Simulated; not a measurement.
Ti$_{2}$Cu (MoSi2 or CaC2 type, I4/mmm) under volume change, the unnamed program at the LDA level (PAW), shape and atoms relaxed at each volume.

```csv
V (Å³/atom),E − E(relaxed) (meV/atom),P (GPa)
13.459,26.3,10.33
13.889,6.3,4.79
14.319,0.0,0.00
14.748,5.6,-4.11
15.178,21.5,-7.64
```

Problem. What does a third-order Birch–Murnaghan fit give for V₀, B₀ and B′?

Solution. V₀ = 14.32 Å³/atom, B₀ = 147 GPa, B′ = 4.0.

The workflow started from a Materials Project entry (that database holds measured and hypothetical structures alike); the Crystallography Open Database copy checked does not list it. Whether it is the stable phase at ambient conditions was not checked. The cell was relaxed with LDA under the symmetry of its start; whether a distortion lowers the energy is not shown. The run is not spin-polarised.

Potentials: the later of the program's two PAW sets.
